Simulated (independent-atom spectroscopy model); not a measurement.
# X-ray reflectivity of Nb₂O₅ / Hf / Bi₂Se₃ / InP / Si

Simulated: specular X-ray reflectivity by Parratt recursion with Névot-Croce roughness and Henke factors; no beam divergence or background; θ is the grazing angle of incidence, not 2θ. Photon energy 17479.3 eV; layers from the top.

```tsv
layer	density (g/cm³)	thickness (nm)	roughness of its top (nm)
Nb₂O₅	3.95	3.32	0.32
Hf	11.55	21.5	0.78
Bi₂Se₃	6.23	10.2	0.59
InP	4.27	1.86	0.6
Si	2.33	substrate	0.58
```

```tsv
θ (°)	log₁₀ R
0.06	-0.01
0.07	-0.02
0.08	-0.02
0.09	-0.02
0.1	-0.03
0.11	-0.03
0.12	-0.04
0.13	-0.04
0.14	-0.05
0.15	-0.06
0.16	-0.08
0.17	-0.10
0.18	-0.13
0.19	-0.19
0.2	-0.30
0.21	-0.57
0.22	-1.09
0.23	-1.18
0.24	-1.10
0.25	-1.31
0.26	-1.85
0.27	-2.68
0.28	-2.31
0.29	-2.09
0.3	-2.12
0.31	-2.27
0.32	-2.51
0.33	-2.84
0.34	-3.35
0.35	-4.05
0.36	-3.61
0.37	-3.12
0.38	-2.84
0.39	-2.71
0.4	-2.71
0.41	-2.84
0.42	-3.15
0.43	-3.79
0.44	-4.42
0.45	-3.53
0.46	-3.14
0.47	-2.96
0.48	-2.91
0.49	-2.97
0.5	-3.16
0.51	-3.51
0.52	-3.92
0.53	-3.69
0.54	-3.35
0.55	-3.18
```

The reflectivity stays below one half from 0.2° on. Away from its ends the grid shows 5 minima deeper than 0.02 in log₁₀ R, and log₁₀ R is -3.2 at 0.55°.
